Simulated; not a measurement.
The relaxed structure here is a generated cell of P: the first start was made by placing the elements on the sites of a structure type, and the end was not matched to a known phase here, so it may be hypothetical. Known forms of P include space group No. 64.

One stationary structure of P. Space group I4₁/amd (No. 141), AFLOW prototype A_tI4_141_a (A5, as in Sn). The numbers are results of PBE (plane waves to 420 eV, PAW, scalar-relativistic), not measurements.

```xyz
2
Lattice="-2.4594 2.4594 1.2452 2.4594 -2.4594 1.2452 2.4594 2.4594 -1.2452" Properties=species:S:1:pos:R:3 pbc="T T T"
P      0.0000     2.4594     0.6226
P      0.0000     0.0000     0.0000
```

| Item | Value |
|---|---|
| Volume per atom | 15.06 Å³ |
| Band gap | no gap (metallic) |
| Density of states at the Fermi level | about 0.41 states/eV/atom (0.05 eV Fermi–Dirac broadening, 21×21×21 k-mesh) |
| Shortest distances | P–P 2.49 Å |
| k-mesh | 21×21×21 |

Band energies at high-symmetry points (eV from the Fermi level; labels of this space group; no spin-orbit coupling), from −5 eV up to 2.2 eV:

| point | energies |
|---|---|
| Γ | 1.17 |
| X | -2.39 -2.39 -1.05 -1.05 |
| M | – |
| Z | 0.61 |
| Z0 | 0.61 |
| P | 1.36 1.36 |
| N | -4.81 -3.39 0.48 1.19 |

No spin polarisation in the result.

The run could not lose the symmetry of its start, so the end can be a saddle point.

All atoms sit on sites fixed by symmetry, so only the cell could relax.
